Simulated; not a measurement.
BP in space group Pnma (No. 62; B on 4c, P on 4c) at seven volumes, DFT-LDA with PAW potentials, shape and atoms relaxed at each. One row is withheld.

```json
[
 {"V (Å³/atom)": "12.012", "P (GPa)": "14.04", "gap on the k-mesh (eV)": "0.65"},
 {"V (Å³/atom)": "12.408", "P (GPa)": "9.32", "gap on the k-mesh (eV)": "0.63"},
 {"V (Å³/atom)": "12.804", "P (GPa)": "4.41", "gap on the k-mesh (eV)": "0.63"},
 {"V (Å³/atom)": "13.200", "P (GPa)": "0.00", "gap on the k-mesh (eV)": "0.64"},
 {"V (Å³/atom)": "13.596", "P (GPa)": "-3.85", "gap on the k-mesh (eV)": "0.65"},
 {"V (Å³/atom)": "13.992", "P (GPa)": "?", "gap on the k-mesh (eV)": "?"},
 {"V (Å³/atom)": "14.388", "P (GPa)": "-10.13", "gap on the k-mesh (eV)": "0.69"}
]
```

**Question.** Fit the shown pressures and predict the withheld one.

**Answer.** P = (3/2)B₀(x^(7/2) − x^(5/2))[1 + (3/4)(B′ − 4)(x − 1)] with x = (V₀/V)^(2/3). Least squares on the six rows gives V₀ = 13.212 Å³/atom, B₀ = 134 GPa, B′ = 2.42. At V = 13.992, x = 0.9625 and P = -7.16 GPa. The run itself gave -7.21 GPa.

**Question.** Do the same for the gap.

**Answer.** A parabola in y = ln(V/V₀) gives E_g = 0.64 + (0.3)y + (4)y² eV; at y = 0.0574 that is 0.67 eV. The run gave 0.67 eV.

The start of the workflow was typed in or built on a structure type; neither database checked (COD, Materials Project) lists it. It is not the phase usual at ambient conditions (space group No. 216). Symmetry was held in the LDA relaxation; phonons on a q-mesh show no instability. The volume moved by 22 % from the start of the relaxation.

Potentials: the earlier of the program's two PAW sets. The files were generated under PBE; for other functionals the program regenerates the frozen cores, and for LDA and PBEsol the local potential too.
